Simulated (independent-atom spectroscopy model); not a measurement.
# X-ray fluorescence of YMnB₄

Material: YMnB₄, density 5.349 g/cm³ (from a DFT-relaxed cell). Calculated with the Sherman equation for a thick sample under monochromatic light: primary fluorescence only, ideal detector. Only a fixed set of main lines is modelled (Kα, Kβ; from Sc Lℓ, Lη, Lα, Lβ1-4,6,15, Lγ1-3; from Gd Mα and Mβ, which are rough), and Siegbahn partners within 80 eV are merged at their weighted mean. Lines under 1 keV or 0.3 % are left out.

Conditions: 12 keV photons, incidence 45°, take-off 45° from the surface.

| energy (keV) | assignment | relative intensity | depth (μm) |
| --- | --- | --- | --- |
| 1.922 | Y Lα1,2 | 0.85 | 1.4 |
| 1.996 | Y Lβ1 | 0.44 | 1.5 |
| 5.895 | Mn Kα1,2 | 100.0 | 6.4 |
| 6.490 | Mn Kβ1,3 | 16.3 | 7.8 |

The depth is the 1/e sampling depth of each line in this geometry.

No peak is listed for B: its lines are not excited, lie outside the range or fall under the cut.
